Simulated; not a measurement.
TiN (rock salt, Fm-3m) at seven volumes, PBEsol in a plane-wave PAW code, scaled uniformly. One row is withheld.

| V (Å³/atom) | P (GPa) |
|---|---|
| 8.450 | 34.60 |
| 8.729 | 21.20 |
| 9.007 | 9.77 |
| 9.286 | 0.01 |
| 9.564 | ? |
| 9.843 | -15.45 |
| 10.121 | -21.53 |

### Question
Fit the shown pressures and predict the withheld one.

### Answer
P = (3/2)B₀(x^(7/2) − x^(5/2))[1 + (3/4)(B′ − 4)(x − 1)] with x = (V₀/V)^(2/3). Least squares on the six rows gives V₀ = 9.286 Å³/atom, B₀ = 300 GPa, B′ = 4.24. At V = 9.564, x = 0.9805 and P = -8.31 GPa. The run itself gave -8.33 GPa.

The PBEsol relaxation kept the symmetry of its start. No spin polarisation was allowed.

Potentials: the later of the program's two PAW sets.
